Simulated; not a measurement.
Data:

Starting cell, hypothetical TaN (space group Pm-3m):

```
CELL_PARAMETERS angstrom
      8.42638     0.00000     0.00000
      4.21319     4.21319     0.00000
      4.21319     0.00000     4.21319
ATOMIC_POSITIONS crystal
  Ta 0.50000 0.50000 0.50000
  Ta 0.00000 0.50000 0.50000
  Ta 0.00000 0.00000 0.50000
  Ta 0.50000 0.00000 0.50000
  Ta 0.00000 0.50000 0.00000
  Ta 0.50000 0.50000 0.00000
  N  0.25000 0.00000 0.00000
  N  0.75000 0.00000 0.00000
  N  0.75000 0.50000 0.00000
  N  0.25000 0.50000 0.00000
  N  0.75000 0.00000 0.50000
  N  0.25000 0.00000 0.50000
```

The atoms are displaced by Q × the pattern below (from a DFPT mode at R = (0.5, 0.5, 0.5), largest move 1; Q in Å), at fixed cell. (q is in reciprocal vectors of the primitive cell; the cell shown is doubled to hold the pattern.)

```csv
atom,x,y,z
N7,-1.000,0.000,0.000
N8,1.000,0.000,0.000
N9,0.000,-1.000,0.000
N10,0.000,1.000,0.000
N11,0.000,0.000,-1.000
N12,0.000,0.000,1.000
```

Atoms not listed stay in place.

All values below come from PBEsol (plane waves to 420 eV, PAW, scalar-relativistic). k mesh 11×11×11 (Γ-centred), Fermi-Dirac smearing 0.05 eV. Energies are smeared free energies. With partly filled bands, energies and forces of such displacements shift with the k mesh and the smearing. Spin-orbit coupling is left out, though Ta is heavy. TaN is run without spin polarisation. TaN was placed on the given prototype; in this space group it isn't among the measured cells at hand, so it is a hypothetical phase, unless it forms under other conditions; the measured ambient cells at hand have space group No. 189. TaN was relaxed with its symmetry unable to fall. ΔE is measured from the undisplaced structure.

The scan covers Q from -0.100 to 0.100 Å in 13 points.

**Question.** Which space group does the distorted structure have?

**Answer.** Fm-3m (No. 225), lowered from Pm-3m.

**Question.** Is this a single well or a double well?

**Answer.** A single well with its minimum at or next to zero displacement.

**Question.** What is the energy change at Q = 0.100 Å?

**Answer.** 313 meV/cell.

**Question.** What harmonic wavenumber does the curvature at Q = 0 give?

**Answer.** 449 cm⁻¹.

(A displaced cell: forces are minus the slopes of the energy, force constants its curvatures, and phonons follow from these.)
